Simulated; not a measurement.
# A decomposition energy, worked out: BaHf3H2

Level of theory: DFT PBE, scalar-relativistic, plane waves, PAW. All cells share a 420 eV cutoff and Γ-centred k meshes spaced at most about 0.3 Å⁻¹ (about 0.25 or finer for metals, 2π included). No spin polarisation.

Formation energies are uncorrected and refer to the elements' standard structures at the same level (H₂ as a molecule).

These are static total energies at zero pressure. These runs have no spin–orbit coupling, which can matter for Hf. With hydrogen, zero-point motion can shift formation energies by some tens of meV/atom.

A trial structure of BaHf3H2 (reached from: Li3GdBi2 type (P-3m1); relaxed: space group P-3m1 (No. 164), a = 4.764 Å, c = 7.294 Å) has a formation energy of 0.290 eV/atom. At its composition the lowest mixture among the elements and 3 reference phases computed alike (others may be missing) consists of these:

```json
{"phase": "Hf (solid)", "source": "element", "ΔE_f (eV/atom)": "-0.001"}
{"phase": "BaH2 (Pnma)", "source": "Materials Project", "ΔE_f (eV/atom)": "-0.511"}
```

The lowest database cell of Hf (-0.001) lies slightly below the reference, hence the non-zero entry.

Task: Write the balanced decomposition and find its energy per atom, per formula unit and per mole of formula units.

Result: Balancing Ba, Hf and H gives BaHf3H2 → 3 Hf + BaH2. The left side holds 6 atoms, and the products take 3/6 (Hf) and 3/6 (BaH2) of them. The mixture therefore lies at 3/6 × (-0.001) + 3/6 × (-0.511) = -0.256 eV/atom. The reaction energy is -0.256 − (0.290) = -0.546 eV/atom. Times 6 atoms that is -3.276 eV per BaHf3H2, and times 96.485 it is -316 kJ per mole of BaHf3H2. Decomposition is downhill, so the trial structure is unstable against this mixture.
